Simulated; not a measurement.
AgI: computed property card

AgI:
```cif
data_AgI
_chemical_formula_sum 'Ag1 I1'
_space_group_name_H-M_alt 'P 1'
_space_group_IT_number 1
_cell_length_a 4.23237
_cell_length_b 4.23237
_cell_length_c 4.23237
_cell_angle_alpha 60.000
_cell_angle_beta 60.000
_cell_angle_gamma 60.000
loop_
_space_group_symop_operation_xyz
  'x, y, z'
loop_
_atom_site_label
_atom_site_type_symbol
_atom_site_fract_x
_atom_site_fract_y
_atom_site_fract_z
_atom_site_occupancy
Ag1 Ag 0.00000 0.00000 0.00000 1
I1 I 0.50000 0.50000 0.50000 1
```

Space group Fm-3m (No. 225), rock salt; conventional cell a = b = c = 5.9855 Å, α = β = γ = 90.00°.

Method: plane-wave PAW PBEsol. The cell and atoms are relaxed at this level. Other levels are named where they apply.

### Cell and energy

* **Volume per atom**: 26.80 Å³
* **Density**: 7.27 g/cm³
* **Formation energy from the elements (no fitted shifts)**: -0.14 eV/atom

### Electronic structure

- Band gap = 0.38 eV (indirect)
- Valence-band maximum = at L
- Conduction-band minimum = at X (3 equivalent valleys)
- Smallest direct gap on the standard path = 2.47 eV
- Electron effective mass = 0.21, 0.21, 0.44 mₑ (principal values)
- Electron effective mass with spin–orbit coupling = 0.21, 0.21, 0.44 mₑ (principal values)
- Hole effective mass with spin–orbit coupling = 0.24, 0.24, 0.92 mₑ (principal values)
- HSE06 gap on the PBEsol cell = 1.60 eV
- Gap with spin–orbit coupling = 0.14 eV

### Mechanics

* **Bulk modulus (Birch–Murnaghan fit)**: 46.9 GPa
* **Pressure derivative B′**: 5.4
* **Elastic constants (relaxed ions, GPa)**: C11 = 74.0, C12 = 33.5, C44 = 10.9
* **Mechanical stability**: stable (all eigenvalues of C positive)
* **Hill bulk and shear moduli**: 47.0 and 14.0 GPa
* **Young's modulus**: 38.2 GPa
* **Poisson's ratio**: 0.36
* **Debye temperature from the elastic constants**: 155 K

### Dielectric response

- Electronic dielectric constant ε∞ (DFPT) = 8.28
- Born charges (a third of the trace) = Ag +1.65, I -1.65 e

This is a known high-pressure phase of the composition, computed here at zero pressure and temperature. Symmetry was held in the PBEsol relaxation; whether a distortion lowers the energy is not shown. No spin polarisation was allowed. The references are the lowest solids computed at this level, not always the standard phases. Spin–orbit coupling is left out wherever it is not named.

Potentials: the earlier of the program's two PAW sets. The files were generated under PBE; for other functionals the program regenerates the frozen cores, and for LDA and PBEsol the local potential too.
